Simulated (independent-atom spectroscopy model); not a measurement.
X-ray reflectivity of LiF / Si₃N₄ / MoSe₂ / GaN

Simulated: specular X-ray reflectivity by Parratt recursion with Névot-Croce roughness and Henke factors; no beam divergence or background; θ is the grazing angle of incidence, not 2θ. Photon energy 6930.3 eV; layers from the top.

```
layer  density (g/cm³)  thickness (nm)  roughness of its top (nm)
  LiF             2.51            3.56                       0.52
Si₃N₄              2.7            31.5                       0.12
MoSe₂             6.35            2.04                       0.68
  GaN             6.15       substrate                       0.68
```

(θ (°), log₁₀ R): (0.080, 0.00), (0.110, 0.00), (0.140, -0.01), (0.170, -0.01), (0.200, -0.01), (0.230, -0.02), (0.260, -0.03), (0.290, -0.16), (0.320, -0.18), (0.350, -0.19), (0.380, -0.33), (0.410, -0.63), (0.440, -1.29), (0.470, -2.15), (0.500, -1.59), (0.530, -1.61), (0.560, -2.13), (0.590, -3.20), (0.620, -2.30), (0.650, -2.15), (0.680, -2.47), (0.710, -3.52), (0.740, -3.02), (0.770, -2.61), (0.800, -2.71), (0.830, -3.33), (0.860, -4.02), (0.890, -3.10), (0.920, -2.95), (0.950, -3.24), (0.980, -4.40), (1.010, -3.80), (1.040, -3.27), (1.070, -3.27), (1.100, -3.73), (1.130, -7.39), (1.160, -3.81), (1.190, -3.47), (1.220, -3.57), (1.250, -4.17), (1.280, -5.13), (1.310, -3.92), (1.340, -3.69), (1.370, -3.86), (1.400, -4.57), (1.430, -4.94), (1.460, -4.10), (1.490, -3.94), (1.520, -4.17), (1.550, -4.97)

The reflectivity stays below one half from 0.38° on. Away from its ends the grid shows 8 minima deeper than 0.02 in log₁₀ R, and log₁₀ R is -5.0 at 1.55°.
